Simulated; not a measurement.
An input:

Input:
```yaml
crystal:
  lattice:
    - [0.0, 2.3258706898, 2.3258706898]
    - [2.3258706898, 0.0, 2.3258706898]
    - [2.3258706898, 2.3258706898, 0.0]
  atoms:
    - { symbol: Hf, position: [0.0, 0.0, 0.0] }
    - { symbol: C, position: [0.5, 0.5, 0.5] }
kpoints:
  mp_grid: { grid: [15, 15, 15] }
basis: { xc_grid: 2 }
hamiltonian:
  xc: pbe
  pseudopotentials: { paw: { folder: ./paw }, kind: paw }
scf:
  occupations: { method: gaussian, width: 0.05 }
relax:
  f_tol: 0.01
  max_steps: 60
  cell: { stress_tol: 0.015 }
output: { eigenvalues: true }
```

Q: How many symmetry operations and irreducible k-points will the run report?

A: 48 operations, 120 of 3375 k-points.

Q: With a cutoff of 420 eV, how many plane waves at Γ?

A: 531.

It took about 12 core-seconds (a rough figure) on shared server cores.

Space group Fm-3m (rock salt). Symmetry was held in the PBE relaxation. The run is not spin-polarised. Scalar-relativistic: spin–orbit coupling is off unless named, which matters more the heavier the elements.

Potentials: the earlier of the program's two PAW sets.

The program is a plane-wave DFT code.
